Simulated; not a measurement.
A run. Input:

Input:
```yaml
crystal:
  lattice:
    - [2.8488901253, 0.0, 0.0]
    - [-1.4244450627, 2.4672112211, 0.0]
    - [0.0, 0.0, 4.0994420882]
  atoms:
    - { symbol: Ga, position: [0.6666666667, 0.3333333333, 0.5] }
    - { symbol: Tc, position: [0.3333333333, 0.6666666667, 0.0] }
kpoints:
  mp_grid: { grid: [16, 16, 10] }
  band_path:
    path:
      - [[0.0, 0.0, 0.0], [0.5, 0.0, 0.0], [0.3333333333, 0.3333333333, 0.0], [0.0, 0.0, 0.0], [0.0, 0.0, 0.5], [0.5, 0.0, 0.5], [0.3333333333, 0.3333333333, 0.5], [0.0, 0.0, 0.5]]  # Γ-M-K-Γ-A-L-H-A
      - [[0.5, 0.0, 0.5], [0.5, 0.0, 0.0]]  # L-M
      - [[0.3333333333, 0.3333333333, 0.5], [0.3333333333, 0.3333333333, 0.0]]  # H-K
    npoints: 12
hamiltonian:
  xc: r2scan
  pseudopotentials: { kind: paw }
scf:
  n_extra_bands: 8
  convergence: { dr2_threshold: 0.0000000001 }
  occupations: { method: gaussian, width: 0.1 }
checkpoint: { write: metal.run }
output:
  forces: true
  stress: true
  eigenvalues: true
  cutoff_correction: 700 eV
  dos:
    e_range: [-15.0, 12.0]
    de: 0.05
    nscf_kmesh: { grid: [25, 25, 15] }
    projected: { site_lists: { cell: [Ga, Tc] } }
```

Output (shortened):

```
Pseudopotential: Ga, paw, valence charge 13
Pseudopotential: Tc, paw, valence charge 15
Functional definition: r2SCAN
Crystal: 2 atoms, lattice volume = 28.814 Å³
Basis set: ecut = 500 eV, 723 PW (Γ), exchange–correlation on 96×96×120 points (64 copies of the dense FFT grid, shifted against one another)
Bands: 22, of which v1, the nominal top of the filled ones, is band 14 counted from 1 (13 counted from 0)
Symmetry: 12 space group operations
Space group: P-6m2 (ITA 187), of the structure as read, at distance tolerance 3.1e-5 Å
k-points: 180 of 2560 (time reversal used)
iter 1 solved again at ethr=2.94e-3 eV; its pass at ethr=3.10e-3 eV (dr2=8.23e-1 eV) is discarded
SCF iter   1: F=—  HF=-9200.227803 eV  |F-HF|=—  |Δ(HF+E_count)|=         —  Δρ=4.52e-2  dr2=8.22e-1  dr2_τ=2.25e-2  ethr=2.94e-3  ⟨swp⟩=1.1  Hψ=22643  notcnv=0
preconditioner: auto → none
SCF iter   2: F=—  HF=-9200.115980 eV  |F-HF|=—  |Δ(HF+E_count)|=   1.12e-1  Δρ=2.90e-2  dr2=3.61e-1  dr2_τ=4.29e-3  ethr=2.94e-3  ⟨swp⟩=2.0  Hψ=5352  notcnv=0
SCF iter   3: F=—  HF=-9200.090649 eV  |F-HF|=—  |Δ(HF+E_count)|=   2.53e-2  Δρ=1.73e-2  dr2=1.22e-1  dr2_τ=1.95e-2  ethr=1.29e-3  ⟨swp⟩=2.8  Hψ=7826  notcnv=0  defer=77
SCF iter   4: F=—  HF=-9200.055139 eV  |F-HF|=—  |Δ(HF+E_count)|=   3.55e-2  Δρ=5.15e-3  dr2=1.69e-2  dr2_τ=3.14e-3  ethr=4.35e-4  ⟨swp⟩=2.7  Hψ=7874  notcnv=0  defer=436
SCF iter   5: F=—  HF=-9200.052185 eV  |F-HF|=—  |Δ(HF+E_count)|=   2.95e-3  Δρ=2.31e-3  dr2=7.93e-4  dr2_τ=1.34e-4  ethr=6.04e-5  ⟨swp⟩=2.3  Hψ=5468  notcnv=0  defer=445
SCF iter   6: F=—  HF=-9200.052514 eV  |F-HF|=—  |Δ(HF+E_count)|=   3.29e-4  Δρ=7.19e-4  dr2=1.47e-4  dr2_τ=5.17e-5  ethr=2.83e-6  ⟨swp⟩=2.0  Hψ=5792  notcnv=0  defer=445
SCF iter   7: F=—  HF=-9200.052485 eV  |F-HF|=—  |Δ(HF+E_count)|=   2.84e-5  Δρ=1.30e-4  dr2=5.86e-6  dr2_τ=1.04e-6  ethr=5.26e-7  ⟨swp⟩=2.0  Hψ=5633  notcnv=0  defer=445
SCF iter   8: F=—  HF=-9200.052486 eV  |F-HF|=—  |Δ(HF+E_count)|=   9.95e-7  Δρ=3.97e-5  dr2=4.00e-7  dr2_τ=1.42e-7  ethr=2.09e-8  ⟨swp⟩=3.0  Hψ=6023  notcnv=0  defer=445
SCF iter  11: F=-9200.052483 eV  HF=-9200.052483 eV  |F-HF|=1.82e-12  |Δ(HF+E_count)|=  1.33e-10  Δρ=7.17e-8  dr2=9.43e-13  dr2_τ=1.56e-13  ethr=1.00e-12  ⟨swp⟩=8.2  Hψ=17481  notcnv=0
SCF 1 converged in 11 iterations: F = -9200.052483 eV  dr2 = 9.43e-13
NSCF: frozen V_eff on 111 k-points
NSCF: frozen V_eff on 520 k-points
SCF converged after 11 iterations
Free energy (F): -9200.052483 eV
Harris-Foulkes:  -9200.052483 eV  (|F-HF|=1.82e-12)
Internal energy: -9200.042435 eV  (E = F + TS)
E sigma→0 (E₀):  -9200.047459 eV
Entropy (-TS):   -0.010048 eV (-5.024 meV/atom)
Estimated correction to a cutoff of 700 eV: -0.004188 eV
Fermi energy:    17.620748 eV
--- Per-component energies (eV) ---
  E_band       = -69.516055
  E_kinetic    = 740.597871
  E_local      = -2796.194146  (includes V_loc(G=0)·N_el)
  E_nonlocal   = 710.375596
  E_hartree    = 1091.983879
  E_xc         = -297.776554
  E_vxc        = -393.239851  (∫ρ·V_xc dr)
  E_paw        = -5296.859443  (= ΣΔE_a)
  E_vpaw       = -540.881037  (= ΣTr[D̂ρ^β])
  E_aug_tail   = -0.000068  (compensation charges beyond the density's cutoff)
  E_vtau       = 25.857801  (kinetic-family band-sum trace: ∫τ·v_τ [+ j·A + Jᵃ·Aᵃ] dr)
  E_ewald      = -3351.272957
  E_core_change = -0.896612  (= ΣΔE_core)
  E_smearing   = -0.010048  (= −TS)
  E_closure    = 0.000000  (closes the sum)
  Σ components = -9200.052483   (vs F -9200.052483, Δ=0.00e0)
  [band-id]    e_kinetic+e_local+e_nonlocal+2·e_hartree+e_vxc+e_vpaw+e_augmentation_tail+e_vtau = -69.516077   (vs E_band -69.516055, Δ=-2.20e-5)
--- Forces (eV/Å), atoms counted from 1 ---
  atom   1  Ga     0.00000000     0.00000000     0.00000000
  atom   2  Tc     0.00000000     0.00000000     0.00000000
  max |Σ_I F_I| component: 2.78e-17 eV/Å
--- Stress (GPa, compression-positive) ---
       -0.000230       0.000000       0.000000
        0.000000      -0.000230       0.000000
        0.000000       0.000000       0.001298
  P = ⅓ Tr σ = 0.0003 GPa (0.003 kbar)
--- Band table (eV; the first three rows and the last of 180) ---
  k-point 0: bands = ["-51.0959", "-22.4286", "-22.0287", "-22.0287", "2.4007", "2.4398", "2.4398", "2.6593", "2.6593", "6.1528", "13.3624", "16.2902", "16.2902", "16.4061", "18.4621", "18.4621", "24.2526", "31.1727", "31.1727", "31.2546", "34.6646", "34.6646"]
  k-point 1: bands = ["-51.0958", "-22.4304", "-22.0287", "-22.0287", "2.4037", "2.4388", "2.4388", "2.6596", "2.6596", "6.2623", "13.2125", "16.1867", "16.3022", "16.3022", "18.4423", "18.4423", "24.7233", "31.1662", "31.1662", "31.2812", "34.6126", "34.6126"]
  k-point 2: bands = ["-51.0957", "-22.4351", "-22.0286", "-22.0286", "2.4113", "2.4363", "2.4363", "2.6602", "2.6602", "6.5786", "12.7372", "15.7667", "16.3345", "16.3345", "18.3903", "18.3903", "25.8987", "31.0957", "31.0957", "31.3565", "34.6753", "34.7093"]
  k-point 179: bands = ["-50.9871", "-22.5592", "-22.4730", "-22.3144", "2.4790", "2.4971", "2.5283", "2.5621", "2.6523", "12.2326", "13.4932", "14.6984", "15.8734", "16.8325", "17.4869", "21.8644", "22.2154", "23.3487", "25.4736", "25.8621", "34.9545", "37.3193"]
```

Cost: roughly 70 core-seconds on shared cores.

The first step of the workflow began from a Materials Project structure, measured or hypothetical; the Crystallography Open Database copy checked does not list it. With Ga and Tc taken as one species the cell has the higher symmetry P6_3/mmc, so it may be an ordered model of a mixed-site phase. Whether it is the stable phase at ambient conditions was not checked. The r²SCAN relaxation kept the symmetry of its start; its stability against distortions is not shown here. The run is not spin-polarised. Scalar-relativistic: spin–orbit coupling is off unless named, which matters more the heavier the elements.

Potentials: the later of the program's two PAW sets.

The program is a plane-wave DFT code.
